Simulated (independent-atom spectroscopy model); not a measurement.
# Microprobe k-ratios of ThSi₂Rh₂

Material: ThSi₂Rh₂, density 9.795 g/cm³ (from a cell in the Crystallography Open Database). k-ratios are calculated against notional pure-element standards by Monte Carlo with 8000 tracks; absorption is included, secondary fluorescence is not, and H to Be give no line.

Beam 25 keV at normal incidence, take-off angle 40°.

```
 line  mass share (%)  k-ratio  k / mass fraction  escaping fraction  mean depth (nm)
Th Mα            47.0    0.439               0.93               0.70              410
Si Kα            11.4   0.0691               0.61               0.39              430
Rh Lα            41.7    0.377               0.90               0.63              410
```

Run: 1.3 s of CPU time on 1 thread of Intel(R) Xeon(R) Processor @ 2.60GHz (shared host), peak memory 0.87 GiB. The time includes the standards where they had not yet been cached.
